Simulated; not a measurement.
Sn:
```
Sn
1.0
   -1.86663     1.86663     1.86663
    1.86663    -1.86663     1.86663
    1.86663     1.86663    -1.86663
Sn
1
Cartesian
  0.00000   0.00000   0.00000
```

Relaxed with PBEsol. Special points in fractions of this cell's reciprocal vectors: Γ (0.000, 0.000, 0.000); H (0.500, -0.500, 0.500); N (0.000, 0.000, 0.500); P (0.250, 0.250, 0.250).

List the band energies nearest the Fermi level at these points for PBEsol (plane waves, PAW).

In eV from the Fermi level; about four levels below and three above (degenerate sets whole), none deeper than 8.9 eV; … stands for higher levels left out; points with the same levels are listed once.

```tsv
k	below	above
Γ	–	8.36 8.36 8.36
H	-2.24 -0.53 -0.53 -0.53	…
N	-6.48 -4.66	3.75 5.58 …
P	-5.10 -1.57 -1.57 -1.57	…
```

Space group Im-3m (bcc (W type)). The first step of the workflow began from a Materials Project structure, measured or hypothetical; the Crystallography Open Database copy checked does not list it. It is not the phase usual at ambient conditions (space group No. 141). Symmetry was held in the PBEsol relaxation. At this level the phase is mechanically unstable. Spin–orbit coupling is left out wherever it is not named.

Potentials: the earlier of the program's two PAW sets. The files were generated under PBE; for other functionals the program regenerates the frozen cores, and for LDA and PBEsol the local potential too.
